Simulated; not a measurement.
Input and command of a plane-wave DFT calculation:

```yaml
crystal:
  lattice:
    - [0.0, 3.3306376128, 3.3306376128]
    - [3.3306376128, 0.0, 3.3306376128]
    - [3.3306376128, 3.3306376128, 0.0]
  atoms:
    - { symbol: Te, position: [0.0, 0.0, 0.0] }
    - { symbol: Pd, position: [0.5, 0.5, 0.5] }
    - { symbol: Pd, position: [0.25, 0.25, 0.25] }
    - { symbol: Pd, position: [0.75, 0.75, 0.75] }
basis:
  ecutwfc: 420
kpoints:
  mp_grid: { grid: [6, 6, 6] }
hamiltonian:
  xc: pbe
scf:
  occupations: { method: gaussian, width: 0.1 }
  lower_state_search: "off"
output:
  forces: true
  stress: true
  eigenvalues: true
```

```bash
dft run input.yaml --threads 1 --pin off --max-ram 2560MiB --backend cpu --events-out ev --progress --plain --runs-dir out
```

Processor: Intel(R) Xeon(R) 6975P-C (Granite Rapids), 1 thread, on a host shared with other jobs.

Task: Estimate time, memory and problem size.

Result: About 2.4 s on 1 thread of Intel(R) Xeon(R) 6975P-C (Granite Rapids) (shared host), peak memory 0.37 GiB. It solves 42 bands at 16 k points (the mesh reduced by the symmetry that the task leaves, which can be less than the crystal's) with about 1459 plane waves, in 6 SCF iterations.
